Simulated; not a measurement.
A starting guess for SiC3:

```yaml
crystal:
  lattice:
    - [2.82843, 0.00000, 0.00000]
    - [0.00000, 2.82843, 0.00000]
    - [0.00000, 0.00000, 4.00000]
  atoms:
    - { symbol: C, position: [0.00000, 0.00000, 0.00000] }
    - { symbol: C, position: [0.00000, 0.50000, 0.75000] }
    - { symbol: Si, position: [0.50000, 0.50000, 0.50000] }
    - { symbol: C, position: [0.50000, 0.00000, 0.25000] }
```

**Question.** What pressure and largest force component does r²SCAN (plane waves, PAW) find here?

**Answer.** 14.9 GPa and 6.19 eV/Å.

**Question.** Cell and atoms are relaxed under the start's symmetry. What changes?

**Answer.** The volume shrinks by 0.0 % and the energy changes by -226 meV/atom; space group P-4m2. Structure at the end of this first relaxation, on a coarse k-mesh:
```yaml
crystal:
  lattice:
    - [2.79672, 0.00000, 0.00000]
    - [0.00000, 2.79672, 0.00000]
    - [0.00000, 0.00000, 4.09065]
  atoms:
    - { symbol: C, position: [0.00000, 0.00000, 0.00000] }
    - { symbol: C, position: [0.00000, 0.50000, 0.78628] }
    - { symbol: Si, position: [0.50000, 0.50000, 0.50000] }
    - { symbol: C, position: [0.50000, 0.00000, 0.21372] }
```

The start of the workflow was typed in or built on a structure type; neither database checked (COD, Materials Project) lists it. Its standing as an ambient phase is unchecked. Symmetry was held in the r²SCAN relaxation; whether a distortion lowers the energy is not shown. Its formation energy is positive at this level, so the cell may be metastable or incomplete.

Potentials: the earlier of the program's two PAW sets. The files were generated under PBE; for other functionals the program regenerates the frozen cores, and for LDA and PBEsol the local potential too.
